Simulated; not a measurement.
According to the unnamed program at the r²SCAN level (PAW), TaSe₂ in the hexagonal phase (P6_3/mmc; Ta on 2c, Se on 4f) relaxes to a = 3.472 Å, c = 13.492 Å. Ta has 6 nearest neighbours from 2.60 Å (trigonal prismatic); Se has 3 nearest neighbours from 2.60 Å (trigonal pyramidal). Its formation energy from the elements is -0.94 eV/atom, with no fitted shifts.

Electronic character: metallic (no gap). The magnetic state found is ferromagnetic. The net moment is 0.27 μB per atom.

The workflow started from a Materials Project entry (that database holds measured and hypothetical structures alike); the Crystallography Open Database files this formula in space group No. 194, but the cells were not matched. Whether it is the stable phase at ambient conditions was not checked. The r²SCAN relaxation kept the symmetry of its start; its stability against distortions is not shown here. Magnetic state: ferromagnetic, chosen from 4 collinear starts compared on coarse meshes (ties went to the first, and starts can fall back to one state), not a proven ground state. Other orbital occupations within this spin state were not tried. No Hubbard U is applied. A crystal of weakly bound layers computed without a dispersion correction: the cell and the soft elastic constants depend strongly on that. The references are the lowest solids computed at this level, not always the standard phases. Scalar-relativistic: spin–orbit coupling is off unless named, which matters more the heavier the elements.

Potentials: the later of the program's two PAW sets.
